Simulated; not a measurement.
RbTeO3: what symmetry allows forces and stress to be

```
CELL_PARAMETERS angstrom
4.17234 0.00000 0.00000
0.00000 4.17234 0.00000
0.00000 0.00000 4.17234
ATOMIC_POSITIONS crystal
Rb 0.00000 0.00000 0.00000
Te 0.50000 0.50000 0.50000
O 0.53595 0.50000 0.00000
O 0.50000 0.00000 0.50000
O 0.00000 0.50000 0.50000
```

Computed with an electronic-structure code, DFT PBE, scalar-relativistic, plane waves, PAW.

Settings: cutoff 420 eV, Γ-centred mesh 8×8×8 on the computed 5-atom cell, Gaussian smearing of 0.10 eV; no spin polarisation.

This distorted cell has space group Pmm2, with 4 operations.

**Question.** Without a calculation: in which directions can each atom feel a force?

**Answer.** A force must be left unchanged by every operation that keeps its atom in place, so it lies in the space that those operations leave fixed. Atoms that the group maps onto each other feel forces of one size.
```csv
atom,site symmetry,operations at the site,equivalent to atom,allowed force (Cartesian)
Rb1,mm2,4,1,"along (1.00, 0.00, 0.00)"
Te2,mm2,4,2,"along (1.00, 0.00, 0.00)"
O3,mm2,4,3,"along (1.00, 0.00, 0.00)"
O4,mm2,4,4,"along (1.00, 0.00, 0.00)"
O5,mm2,4,5,"along (1.00, 0.00, 0.00)"
```

That leaves 5 independent force components of 15, tied by 1 condition that the forces sum to zero, so 4 remain. A relaxation in this cell that keeps the symmetry moves the atoms in these directions alone.

**Question.** And the stress tensor?

**Answer.** It must be invariant under the point group, which leaves 3 independent components: yz, xz, xy vanish.

**Question.** Do the computed values obey this?

**Answer.** Yes. Forces (eV/Å):
```
Rb1  0.157  0.000  0.000
Te2  0.138  0.000  0.000
O3  -0.540  0.000  0.000
O4  -0.026  0.000  0.000
O5   0.272  0.000  0.000
```

Stress (GPa, compression positive, xx yy zz yz xz xy): 0.47 0.63 0.39 0.00 0.00 0.00. The program imposes the same operations on density, forces and stress, so this confirms the analysis and is no independent test of the calculation.


Run time: the PBE single point behind this (5 atoms in its input) took 10 s on one thread (processor not recorded). The program was a development build.
